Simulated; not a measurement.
Problem. Each is relaxed and computed with an electronic-structure code at the PBEsol level (PAW). Which is the only one with a gap?
A. GaP, rock salt
B. BP, rock salt
C. TiC, rock salt
D. BeS, rock salt

Solution. D, BeS, rock salt. BeS: gap 0.94 eV (indirect); TiC: metal; GaP: metal; BP: metal. Typed or built starts, not in the databases checked: BeS, rock salt; GaP, rock salt; BP, rock salt. Not the usual ambient phase: BeS, rock salt (zinc blende is); GaP, rock salt; BP, rock salt. Unstable at this level: BeS, rock salt. All cells were relaxed under the symmetry of their starts (and spin orders); stability against distortions was not tested throughout. Rows with no word on spin ran without spin polarisation. Spin–orbit coupling is left out wherever it is not named.

Potentials: the earlier of the program's two PAW sets. The files were generated under PBE; for other functionals the program regenerates the frozen cores, and for LDA and PBEsol the local potential too.
